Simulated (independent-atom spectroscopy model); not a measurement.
# X-ray reflectivity of MgO / Pt / GaAs / MoSe₂ / SiC

Simulated: specular X-ray reflectivity by Parratt recursion with Névot-Croce roughness and Henke factors; no beam divergence or background; θ is the grazing angle of incidence, not 2θ. Photon energy 8047.8 eV; layers from the top.

```csv
layer,density (g/cm³),thickness (nm),roughness of its top (nm)
MgO,3.14,11,0.62
Pt,20.34,39.9,0.84
GaAs,4.9,3.42,0.7
MoSe₂,6.15,3.93,0.29
SiC,3.21,substrate,0.2
```

(θ (°), log₁₀ R): (0.070, 0.00), (0.090, 0.00), (0.110, 0.00), (0.130, -0.01), (0.150, -0.01), (0.170, -0.01), (0.190, -0.01), (0.210, -0.01), (0.230, -0.02), (0.250, -0.02), (0.270, -0.03), (0.290, -0.03), (0.310, -0.04), (0.330, -0.06), (0.350, -0.08), (0.370, -0.11), (0.390, -0.13), (0.410, -0.14), (0.430, -0.15), (0.450, -0.15), (0.470, -0.15), (0.490, -0.16), (0.510, -0.18), (0.530, -0.22), (0.550, -0.30), (0.570, -0.45), (0.590, -0.66), (0.610, -0.89), (0.630, -1.04), (0.650, -1.31), (0.670, -1.42), (0.690, -1.41), (0.710, -1.67), (0.730, -1.76), (0.750, -1.58), (0.770, -1.68), (0.790, -1.98), (0.810, -1.84), (0.830, -1.74), (0.850, -1.94)

The reflectivity stays below one half from 0.55° on. Away from its ends the grid shows 2 minima deeper than 0.02 in log₁₀ R, and log₁₀ R is -1.9 at 0.85°. Above the critical angle this step would barely resolve the fastest fringes.
